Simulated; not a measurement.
HfSiO4, in the lowest of the structures calculated here: I4₁/amd, origin choice 1 (No. 141), tI24, AFLOW prototype A4BC_tI24_141_h_b_a (as in ZrSiO4); a = b = 6.582 Å, c = 5.966 Å, α = β = γ = 90.00°; O 16h (0.315, 0.000, 0.068); Si 4b (0.000, 0.000, 0.500); Hf 4a (0.000, 0.000, 0.000). These are PBEsol (plane waves to 420 eV, PAW, scalar-relativistic) values and carry that method's errors. Element references, the lowest calculated here: Hf (P6₃/mmc), Si (Fd-3m), O (C2/m, ferromagnetic, forced by one molecule a cell; α-O2 is antiferromagnetic); gases are represented by their molecular solids.

**Question.** Predict the formation energy of this I4₁/amd form of HfSiO4 from the elements from PBEsol.

**Answer.** -3.24 eV/atom.

Static energies, no anion corrections, no zero-point energy. Values are rounded to 0.01 eV/atom. Spin-orbit coupling is missing from these energies, which matters for elements this heavy. The compounds carry no spin polarisation.
